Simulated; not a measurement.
Input:

Input:
```yaml
crystal:
  lattice:
    - [3.7693505991, -2.2797280924, 0.0]
    - [3.7693505991, 2.2797280924, 0.0]
    - [0.0, 0.0, 4.4476648702]
  atoms:
    - { symbol: Ga, position: [0.9911283409, 0.3340589778, 0.25] }
    - { symbol: Ga, position: [0.0088716591, 0.6659410222, 0.75] }
    - { symbol: Ga, position: [0.3340589778, 0.9911283409, 0.75] }
    - { symbol: Ga, position: [0.6659410222, 0.0088716591, 0.25] }
kpoints:
  mp_grid: { grid: [11, 11, 9] }
basis: { xc_grid: 2 }
hamiltonian:
  xc: lda
  pseudopotentials: { paw: { folder: ./paw }, kind: paw }
scf:
  occupations: { method: gaussian, width: 0.1 }
relax:
  f_tol: 0.002
  max_steps: 60
  cell: { stress_tol: 0.015 }
output: { eigenvalues: true }
```

Output (shortened):

```
Pseudopotential: Ga, paw, valence charge 13
Functional definition: SPW92
Crystal: 4 atoms, lattice volume = 76.438 Å³
Basis set: ecut = 420 eV, 1517 PW (Γ), exchange–correlation on 60×60×60 points (8 copies of the dense FFT grid, shifted against one another)
Bands: 32, of which v1, the nominal top of the filled ones, is band 26 counted from 1 (25 counted from 0)
Symmetry: 8 space group operations
Space group: Cmcm (ITA 63), of the structure as read, at distance tolerance 4.2e-5 Å
k-points: 180 of 1089
SCF 1 converged in 9 iterations: F = -14827.866236 eV  dr2 = 8.90e-9
relax step   1: F+E_penalty+E_count = -14827.86623607 eV  Δ(F+E_penalty+E_count) = +0.000e0 eV  max|allowed force component| = 1.575e-2 eV/Å  Δτ_max = 0.0000 Å  P = +0.110 GPa  Ω = 76.438 Å³  (9 SCF iters, dr2 threshold 1.00e-7 eV, accepted)
Crystal: 4 atoms, lattice volume = 76.513 Å³
SCF 2 converged in 5 iterations: F = -14827.868544 eV  dr2 = 2.64e-7
relax step   2: F+E_penalty+E_count = -14827.86854412 eV  Δ(F+E_penalty+E_count) = -2.308e-3 eV  max|allowed force component| = 4.852e-3 eV/Å  Δτ_max = 0.0035 Å  P = +0.004 GPa  Ω = 76.513 Å³  energy of the carried Pulay correction = -1.048e-5 eV  (5 SCF …
Crystal: 4 atoms, lattice volume = 76.266 Å³
SCF 3 converged in 5 iterations: F = -14827.869236 eV  dr2 = 3.33e-7
relax step   3: F+E_penalty+E_count = -14827.86923630 eV  Δ(F+E_penalty+E_count) = -6.922e-4 eV  max|allowed force component| = 3.239e-2 eV/Å  Δτ_max = 0.0043 Å  P = +0.216 GPa  Ω = 76.266 Å³  energy of the carried Pulay correction = +2.417e-5 eV  (5 SCF …
Crystal: 4 atoms, lattice volume = 76.613 Å³
Basis set: ecut = 420 eV, 1509 PW (Γ), exchange–correlation on 60×60×60 points (8 copies of the dense FFT grid, shifted against one another)
SCF 4 converged in 4 iterations: F = -14827.868675 eV  dr2 = 3.99e-7
relax step   4: F+E_penalty+E_count = -14827.86867489 eV  Δ(F+E_penalty+E_count) = +5.614e-4 eV  max|allowed force component| = 6.738e-2 eV/Å  Δτ_max = 0.0183 Å  P = +0.085 GPa  Ω = 76.613 Å³  energy of the carried Pulay correction = -2.448e-5 eV  (4 SCF …
Crystal: 4 atoms, lattice volume = 76.504 Å³
SCF 5 converged in 10 iterations: F = -14827.869762 eV  dr2 = 2.21e-12
relax step   5: F+E_penalty+E_count = -14827.86976230 eV  Δ(F+E_penalty+E_count) = -5.260e-4 eV  max|allowed force component| = 5.840e-3 eV/Å  Δτ_max = 0.0030 Å  P = +0.035 GPa  Ω = 76.504 Å³  energy of the carried Pulay correction = -9.231e-6 eV  (10 SCF iters, accepted)
Crystal: 4 atoms, lattice volume = 76.617 Å³
SCF 6 converged in 5 iterations: F = -14827.869790 eV  dr2 = 1.18e-8
relax step   6: F+E_penalty+E_count = -14827.86979008 eV  Δ(F+E_penalty+E_count) = -2.778e-5 eV  max|allowed force component| = 9.542e-3 eV/Å  Δτ_max = 0.0055 Å  P = -0.005 GPa  Ω = 76.617 Å³  energy of the carried Pulay correction = -2.494e-5 eV  (5 SCF …
Crystal: 4 atoms, lattice volume = 76.577 Å³
SCF 7 converged in 5 iterations: F = -14827.869858 eV  dr2 = 4.04e-9
relax step   7: F+E_penalty+E_count = -14827.86985849 eV  Δ(F+E_penalty+E_count) = -6.841e-5 eV  max|allowed force component| = 4.271e-4 eV/Å  Δτ_max = 0.0021 Å  P = +0.004 GPa  Ω = 76.577 Å³  energy of the carried Pulay correction = -1.947e-5 eV  (5 SCF …
Crystal: 4 atoms, lattice volume = 76.577 Å³
Basis set: ecut = 420 eV, 1517 PW (Γ), exchange–correlation on 60×60×64 points (8 copies of the dense FFT grid, shifted against one another)
SCF 8 converged in 7 iterations: F = -14827.869882 eV  dr2 = 2.13e-12
relax step   8: F+E_penalty+E_count = -14827.86988212 eV  Δ(F+E_penalty+E_count) = -2.363e-5 eV  max|allowed force component| = 4.155e-4 eV/Å  Δτ_max = 0.0000 Å  P = +0.003 GPa  Ω = 76.577 Å³  stress off target by 6.89e-3 GPa  SCF on the basis re-selected at …
SCF converged after 7 iterations
Free energy (F): -14827.869882 eV
Harris-Foulkes:  -14827.869882 eV  (|F-HF|=3.64e-12)
Internal energy: -14827.866013 eV  (E = F + TS)
E sigma→0 (E₀):  -14827.867947 eV
Entropy (-TS):   -0.003870 eV (-0.967 meV/atom)
Fermi energy:    8.923282 eV
--- Per-component energies (eV) ---
  E_band       = -189.214368
  E_kinetic    = 450.631139
  E_local      = -5588.814051  (includes V_loc(G=0)·N_el)
  E_nonlocal   = -376.155527
  E_hartree    = 3582.738429
  E_xc         = -255.771206
  E_vxc        = -229.754056  (∫ρ·V_xc dr)
  E_paw        = -7645.667425  (= ΣΔE_a)
  E_vpaw       = -1610.597878  (= ΣTr[D̂ρ^β])
  E_aug_tail   = -0.000893  (compensation charges beyond the density's cutoff)
  E_ewald      = -5001.740405
  E_core_change = 6.913925  (= ΣΔE_core)
  E_smearing   = -0.003870  (= −TS)
  E_closure    = 0.000000  (closes the sum)
  Σ components = -14827.869882   (vs F -14827.869882, Δ=0.00e0)
--- Forces (eV/Å), atoms counted from 1 ---
  atom   1  Ga    -0.00014011     0.00041546     0.00000000
  atom   2  Ga     0.00014011    -0.00041546     0.00000000
  atom   3  Ga    -0.00014011    -0.00041546     0.00000000
  atom   4  Ga     0.00014011     0.00041546     0.00000000
  max |Σ_I F_I| component: 1.73e-18 eV/Å
--- Stress (GPa, compression-positive) ---
        0.006888       0.000000       0.000000
        0.000000      -0.000319       0.000000
        0.000000       0.000000       0.003177
  P = ⅓ Tr σ = 0.0032 GPa (0.032 kbar)
--- Band table (eV; the first three rows and the last of 180) ---
  k-point 0: bands = ["-6.2991", "-6.2748", "-6.2552", "-6.2143", "-6.1295", "-6.1155", "-6.1112", "-6.1009", "-6.0378", "-6.0243", "-5.9924", "-5.9858", "-5.9642", "-5.9552", "-5.9210", "-5.8252", "-5.8207", "-5.8021", "-5.7798", "-5.7262", "-2.3762", …
  k-point 1: bands = ["-6.3018", "-6.2757", "-6.2378", "-6.2184", "-6.1331", "-6.1159", "-6.1101", "-6.1006", "-6.0618", "-6.0153", "-5.9940", "-5.9706", "-5.9582", "-5.9523", "-5.9232", "-5.8314", "-5.8284", "-5.7922", "-5.7906", "-5.7215", "-2.2835", …
  k-point 2: bands = ["-6.3004", "-6.2751", "-6.2294", "-6.1981", "-6.1403", "-6.1381", "-6.1015", "-6.0991", "-6.0824", "-6.0068", "-5.9941", "-5.9527", "-5.9450", "-5.9422", "-5.9290", "-5.8467", "-5.8418", "-5.8200", "-5.7718", "-5.7128", "-2.0045", …
  k-point 179: bands = ["-6.3275", "-6.3145", "-6.2759", "-6.2538", "-6.2292", "-6.2112", "-6.1634", "-6.1467", "-6.0416", "-6.0226", "-5.9775", "-5.9727", "-5.9348", "-5.8811", "-5.8311", "-5.8009", "-5.7581", "-5.7482", "-5.6900", "-5.6829", "0.9234", …
--- Relaxed structure (7 steps of the walk, 6 accepted, 1 SCFs on fresh bases) ---
  F+E_penalty+E_count = -14827.86988212 eV   max|allowed force component| = 4.155e-4 eV/Å   (the final SCF, on the basis selected at the relaxed cell)
  cell:  # Å, volume = 76.5775 Å³
    - [3.7688506703116182, -2.2558400292536054, 0.0]
    - [3.7688506703116182, 2.2558400292536054, 0.0]
    - [0.0, 0.0, 4.503538669464273]
  atoms:
    - { symbol: Ga, position: [0.9913001154281798, 0.333850535470749, 0.25] }
    - { symbol: Ga, position: [0.008699884571820249, 0.666149464529251, 0.7500000000000001] }
    - { symbol: Ga, position: [0.333850535470749, 0.9913001154281798, 0.7500000000000001] }
    - { symbol: Ga, position: [0.666149464529251, 0.008699884571820249, 0.25] }
```

Cost: about 2.5 core-minutes (a rough figure) on shared cores.

The workflow started from a Materials Project entry (that database holds measured and hypothetical structures alike); the Crystallography Open Database files this formula in space group No. 63, but the cells were not matched. It is not the phase usual at ambient conditions (space group No. 64). Symmetry was held in the LDA relaxation; its stability against distortions is not shown here. Scalar-relativistic: spin–orbit coupling is off unless named, which matters more the heavier the elements.

Potentials: the earlier of the program's two PAW sets. The files were generated under PBE; for other functionals the program regenerates the frozen cores, and for LDA and PBEsol the local potential too.

The program is a plane-wave DFT code.
